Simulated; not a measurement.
A relaxed cell of BaTiO3 (P4mm (No. 99)), relaxed on a k-mesh at least as fine as the one used below. Computed with PBEsol (plane waves to 420 eV, PAW, scalar-relativistic). Γ-centred k-mesh 7×4×4 on the run's cell (coarser than for final values), Fermi–Dirac smearing 0.05 eV.

```
CELL_PARAMETERS angstrom
      3.47032     0.00000     0.00000
      0.00000     6.94064     0.00000
      0.00000     0.00000     6.28202
ATOMIC_POSITIONS crystal
  Ba 0.50000 0.25000 0.54362
  Ba 0.50000 0.75000 0.54362
  Ti 0.00000 0.00000 0.12642
  Ti 0.00000 0.50000 0.12642
  O  0.50000 0.25000 0.91503
  O  0.50000 0.75000 0.91503
  O  0.50000 0.00000 0.26046
  O  0.50000 0.50000 0.26046
  O  0.00000 0.25000 0.26046
  O  0.00000 0.75000 0.26046
```

The atoms are displaced by (Å):

| atom | ux | uy | uz |
|---|---|---|---|
| Ba1 | -0.026 | -0.026 | 0.021 |
| Ba2 | 0.089 | 0.172 | 0.006 |
| Ti3 | -0.002 | -0.033 | -0.084 |
| Ti4 | -0.007 | -0.079 | -0.029 |
| O5 | -0.007 | 0.023 | -0.042 |
| O6 | 0.103 | -0.069 | -0.080 |
| O7 | 0.049 | -0.061 | -0.115 |
| O8 | 0.038 | 0.138 | 0.047 |
| O9 | 0.090 | -0.023 | -0.055 |
| O10 | 0.097 | 0.079 | 0.109 |

Task: What forces (eV/Å) and pressure result?

Result: 
```csv
atom,Fx,Fy,Fz
Ba1,0.40,0.74,-0.87
Ba2,0.09,-0.86,-0.26
Ti3,-0.22,-1.13,0.98
Ti4,-0.25,0.73,1.05
O5,0.07,0.24,0.37
O6,0.40,-0.01,0.93
O7,0.29,1.33,-0.49
O8,0.36,-1.33,-0.52
O9,-0.70,0.53,0.03
O10,-0.45,-0.23,-1.22
```

Pressure -0.5 GPa.

Task: Estimate the energy cost of the displacement in the harmonic approximation and compare with the calculation.

Result: For a harmonic well ΔE = −½ Σ F·u = 0.419 eV a cell, or 42 meV/atom. The calculated energy relative to the undisplaced cell is +0.04 eV/atom, so the harmonic estimate holds well.

The undisplaced cell is probably no minimum: from this displacement the run went on to R3m (No. 160), 1.10 eV/atom below it.

No spin polarisation in the result. No Hubbard U is applied.

The first start was generated by placing the elements on the sites of a structure type. A measured structure of BaTiO3 has the same space group, P4mm (No. 99); the sites were not compared with it.
